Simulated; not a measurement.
Starting cell, TiPbO3 (cubic perovskite):

```xyz
5
Lattice="3.9665 0.0000 0.0000 0.0000 3.9665 0.0000 0.0000 0.0000 3.9665" Properties=species:S:1:pos:R:3 pbc="T T T"
Pb     0.0000     0.0000     0.0000
Ti     1.9833     1.9833     1.9833
O      0.0000     1.9833     1.9833
O      1.9833     1.9833     0.0000
O      1.9833     0.0000     1.9833
```

In this cell atom 3 (O, nearest neighbour Ti at 1.983 Å; its periodic images, 4.0 Å or more away, move with it) is moved by s along Cartesian [111], unit vector (0.577, 0.577, 0.577); all other atoms and the cell stay fixed.

Method: PBE (plane waves to 420 eV, PAW, scalar-relativistic). k mesh 7×7×7 (Γ-centred), Fermi-Dirac smearing 0.05 eV. The energy includes the smearing's −TS. Spin-orbit coupling is left out, though Pb is heavy. The PAW data are the program's earlier set. This is a high-temperature form of TiPbO3. TiPbO3 is run without spin polarisation. TiPbO3 was relaxed with its symmetry unable to fall. The zero of ΔE is the undisplaced structure.

Successive frames, forces in eV/Å:

```
frame         ΔE (meV/cell)                F on Pb1               F on Ti2                F on O3                  F on O4                  F on O5
------------  -------------  ----------------------  ---------------------  ---------------------  -----------------------  -----------------------
s = 0.000 Å               0   (0.000, 0.000, 0.000)  (0.000, 0.000, 0.000)  (0.000, 0.000, 0.000)    (0.000, 0.000, 0.000)    (0.000, 0.000, 0.000)
s = -0.118 Å             33  (-0.048, 0.071, 0.071)  (0.161, 0.008, 0.008)  (0.524, 0.226, 0.226)  (-0.318, 0.013, -0.319)  (-0.318, -0.319, 0.013)
s = -0.236 Å            137  (-0.088, 0.118, 0.118)  (0.162, 0.027, 0.027)  (1.180, 0.462, 0.462)  (-0.627, 0.027, -0.634)  (-0.627, -0.634, 0.027)
```

**Question.** What are the energy and the forces in the next frame, s = -0.354 Å?

**Answer.** ΔE (meV/cell) = 325.

```csv
atom,Fx,Fy,Fz
Pb1,-0.111,0.116,0.116
Ti2,-0.090,0.073,0.073
O3,2.056,0.713,0.713
O4,-0.927,0.044,-0.945
O5,-0.927,-0.945,0.044
```

(For displaced atoms, the force is minus the slope of the energy, and its curvature is a force constant, which sets phonon frequencies.)
